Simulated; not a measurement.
Each is relaxed and computed with plane-wave PAW PBEsol. Which is the only one with a gap?
A. GaAs, NiAs type
B. TaAs, CsCl type
C. BiB, P-6m2 (B on 1a, Bi on 1f)
D. BAs, P6_222 (B on 3d, As on 3c)

D, BAs, P6_222 (B on 3d, As on 3c). BAs: gap 0.31 eV (indirect); GaAs: metal; BiB: metal; TaAs: metal. Constructed cells (a structure type filled with these elements, in neither database checked): BiB, P-6m2 (B on 1a, Bi on 1f); TaAs, CsCl type. Typed or built starts, not in the databases checked: BAs, P6_222 (B on 3d, As on 3c); GaAs, NiAs type. Not the usual ambient phase: BAs, P6_222 (B on 3d, As on 3c); GaAs, NiAs type; TaAs, CsCl type. All cells were relaxed under the symmetry of their starts (and spin orders); stability against distortions was not tested throughout. Rows with no word on spin ran without spin polarisation. Scalar-relativistic: spin–orbit coupling is off unless named, which matters more the heavier the elements.

Potentials: the later of the program's two PAW sets.
